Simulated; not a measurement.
Na2S:
```yaml
crystal:
  lattice:
    - [0.00000, 3.25062, 3.25062]
    - [3.25062, 0.00000, 3.25062]
    - [3.25062, 3.25062, 0.00000]
  atoms:
    - { symbol: Na, position: [0.25000, 0.25000, 0.25000] }
    - { symbol: Na, position: [0.75000, 0.75000, 0.75000] }
    - { symbol: S, position: [0.00000, 0.00000, 0.00000] }
```

Relaxed with PBEsol.

Question: Decompose the optical modes at the zone centre into irreducible representations, and say which are infrared and Raman allowed.

Answer: Point group m-3m: Γ_opt = T1u + T2g. Infrared: T1u. Raman: T2g.

Question: Assign frequencies (DFPT, DFT-PBEsol with PAW potentials; without the LO–TO term).

Answer: T2g 189, T1u 205 cm⁻¹.

Space group Fm-3m (anti-fluorite). Symmetry was held in the PBEsol relaxation; of distortions, only those at the zone centre were tested.

Potentials: the later of the program's two PAW sets.
